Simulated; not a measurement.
Q: Monolayer Pd (buckled honeycomb, P-3m1 in the vacuum cell, 2 atoms) is relaxed with PBE in a plane-wave PAW code. What in-plane lattice and thickness result?

A: a = 2.695 Å; 2.35 Å between the outermost nuclei.

Electronic character: metallic. Work function: 5.26 eV. Gap with spin–orbit coupling: none. Highest zone-centre frequency: 19.7 meV. Dynamical stability at Γ: no clearly imaginary mode.

The layer was typed in or built on a layer type; whether it exists free-standing was not checked. The PBE relaxation kept the symmetry of its start. The workflow began spin-polarised and lost its moments. Scalar-relativistic: spin–orbit coupling is off unless named, which matters more the heavier the elements.

Potentials: the later of the program's two PAW sets.
